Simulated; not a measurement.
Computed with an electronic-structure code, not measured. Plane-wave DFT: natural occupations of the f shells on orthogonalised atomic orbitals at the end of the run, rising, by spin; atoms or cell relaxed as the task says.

```
cell
1.0
     6.3010    0.0000    0.0000
     0.0000    6.3010    0.0000
     0.0000    0.0000    6.3010
Gd H Y
3 12 3
Direct
  0.2813 0.5397 0.4361
  0.7934 0.4678 0.6177
  0.7502 0.7289 0.1455
  0.9927 0.3790 0.3457
  0.1207 0.2626 0.7190
  0.5888 0.7410 0.4263
  0.8227 0.9891 0.9019
  0.2446 0.8988 0.8596
  0.5887 0.4376 0.3407
  0.5610 0.7042 0.8289
  0.5158 0.3149 0.7960
  0.7071 0.1696 0.4403
  0.9844 0.7929 0.3715
  0.2626 0.1859 0.4028
  0.9431 0.5710 0.9247
  0.2843 0.5377 0.9218
  0.0760 0.0994 0.1451
  0.4204 0.0132 0.6116
```

Starting moments (μB): Gd number 1 7.47, Gd number 2 7.47, Gd number 3 7.47; others 0.

| quantity | value |
| --- | --- |
| cell charge | 0 e |
| spin | collinear |
| scf start | atoms |
| lower state search | off |
| functional | PBE |
| wave cutoff | 420 eV |
| k mesh | 1, 1, 1 |
| k shift | 0, 0, 0 mesh steps |
| gaussian smearing | 0.05 eV |
| task | relax cell and atoms |

How are the f shells occupied at the end?



```json
{"shell atom": "1", "shell element": "Gd", "shell spin": "up", "shell occupation 1 (e)": "1", "shell occupation 2 (e)": "1", "shell occupation 3 (e)": "1", "shell occupation 4 (e)": "1", "shell occupation 5 (e)": "1", "shell occupation 6 (e)": "1", "shell occupation 7 (e)": "1"}
{"shell atom": "1", "shell element": "Gd", "shell spin": "down", "shell occupation 1 (e)": "0", "shell occupation 2 (e)": "0", "shell occupation 3 (e)": "0", "shell occupation 4 (e)": "0", "shell occupation 5 (e)": "0.01", "shell occupation 6 (e)": "0.01", "shell occupation 7 (e)": "0.02"}
{"shell atom": "2", "shell element": "Gd", "shell spin": "up", "shell occupation 1 (e)": "1", "shell occupation 2 (e)": "1", "shell occupation 3 (e)": "1", "shell occupation 4 (e)": "1", "shell occupation 5 (e)": "1", "shell occupation 6 (e)": "1", "shell occupation 7 (e)": "1"}
{"shell atom": "2", "shell element": "Gd", "shell spin": "down", "shell occupation 1 (e)": "0", "shell occupation 2 (e)": "0", "shell occupation 3 (e)": "0.01", "shell occupation 4 (e)": "0.01", "shell occupation 5 (e)": "0.01", "shell occupation 6 (e)": "0.03", "shell occupation 7 (e)": "0.04"}
{"shell atom": "3", "shell element": "Gd", "shell spin": "up", "shell occupation 1 (e)": "1", "shell occupation 2 (e)": "1", "shell occupation 3 (e)": "1", "shell occupation 4 (e)": "1", "shell occupation 5 (e)": "1", "shell occupation 6 (e)": "1", "shell occupation 7 (e)": "1"}
{"shell atom": "3", "shell element": "Gd", "shell spin": "down", "shell occupation 1 (e)": "0", "shell occupation 2 (e)": "0", "shell occupation 3 (e)": "0.01", "shell occupation 4 (e)": "0.01", "shell occupation 5 (e)": "0.01", "shell occupation 6 (e)": "0.02", "shell occupation 7 (e)": "0.02"}
```

Caveats: Gd without a U keeps its half-filled shell, but its 4f levels lie too near the Fermi level; coarse k mesh; occupations loosely converged; open f or d shells may hold a state above the lowest.

Time and hardware: of two timed runs behind this (PBE cell relaxation; inputs of 6 to 18 atoms), the shorter needed 6.4 s of wall time and the longer 26 s, on 8 threads of Intel Xeon 6975P-C (Granite Rapids). Launch command: `dft run input.yaml --threads 8 --pin off --max-ram 14336MiB --backend cpu --events-out ev --progress --plain --runs-dir out`. The hosts were shared, and the program was a development build.
